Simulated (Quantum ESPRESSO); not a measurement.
# Sr2ZnMoO6 (Fm-3m) under strain

```xyz
10
Lattice="0.0000 4.0232 4.0232 4.0232 0.0000 4.0232 4.0232 4.0232 0.0000" Properties=species:S:1:pos:R:3 pbc="T T T"
Sr     2.0116     2.0116     2.0116
Sr     6.0349     6.0349     6.0349
Zn     4.0232     4.0232     4.0232
Mo     0.0000     0.0000     0.0000
O      4.0232     6.1071     4.0232
O      4.0232     1.9394     4.0232
O      1.9394     4.0232     4.0232
O      6.1071     4.0232     4.0232
O      4.0232     4.0232     6.1071
O      4.0232     4.0232     1.9394
```
The cell comes from the Materials Project (a computed structure). It is Sr2ZnMoO6 in Fm-3m; whether this form has been observed was not checked. Stability against distortions was not tested. Forces on the atoms reach 0.48 eV/Å at this level. The run has no spin polarisation.

Isotropic strain: all lattice vectors are scaled together, so the volume changes by about three times as much; fractional positions kept.

Method: field gradients by the PAW reconstruction of the field gradient on a scalar-relativistic PBE ground state (a modified build of Quantum ESPRESSO, JTH datasets), 22.5 Ha, k-mesh 5×5×5 through Γ. Values are those of the named site's first atom. Cores are frozen. Against all-electron runs on small test molecules, this scheme's |Vzz| missed by +4 % on Zn, +6 % on Mo, −2 to +6 % on O. Sr had no test against all-electron runs.

| lattice scale factor | Vzz O (a.u.) |
|---|---|
| 0.98 | 0.164 |
| 1 | 0.231 |
| 1.02 | 0.296 |
